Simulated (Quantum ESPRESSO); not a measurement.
Space group P-3m1 (No. 164); a = 3.142 Å, b = 3.142 Å, c = 4.617 Å, α = 90.00°, β = 90.00°, γ = 120.00°

```csv
atom,site,symmetry,x,y,z
H,2d,3m.,0.3333,0.6667,0.4343
O,2d,3m.,0.3333,0.6667,0.2256
Mg,1a,-3m.,0.0000,0.0000,0.0000
```

The geometry is that of Materials Project entry mp-30247, symmetrised and not relaxed again.

Problem. What does norm-conserving LDA (Quantum ESPRESSO, 84 Ry, without SOC) give for the electronic structure near the Fermi level?

Solution. The LDA gap is direct, 4.33 eV at Γ. 

The distance between layers or molecules is the database entry's, not relaxed here. Functionals without dispersion can leave it too large, which widens gaps and weakens the response across layers: the numbers belong to this cell.
